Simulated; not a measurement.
SiO2 in space group P3_121 (No. 152; Si on 3b, O on 6c) at seven volumes, plane-wave PAW PBEsol, shape and atoms relaxed at each. One row is withheld.

```csv
V (Å³/atom),P (GPa),gap on the k-mesh (eV)
11.663,3.95,5.98
12.048,2.38,5.89
12.432,?,?
12.817,0.01,5.73
13.201,-0.83,5.66
13.586,-1.59,5.59
13.970,-2.06,5.49
```

Problem. Fit the shown pressures and predict the withheld one.

Solution. Third-order Birch–Murnaghan: P = (3/2)B₀(x^(7/2) − x^(5/2))[1 + (3/4)(B′ − 4)(x − 1)] with x = (V₀/V)^(2/3). Least squares on the six rows gives V₀ = 12.821 Å³/atom, B₀ = 31.55 GPa, B′ = 5.99. At V = 12.432, x = 1.0208 and P = 1.07 GPa. The run itself gave 1.09 GPa.

Problem. Do the same for the gap.

Solution. A parabola in y = ln(V/V₀) gives E_g = 5.74 + (-2.7)y + (-1)y² eV; at y = -0.0308 that is 5.82 eV. The run gave 5.81 eV.

Symmetry was held in the PBEsol relaxation.

Potentials: the later of the program's two PAW sets.
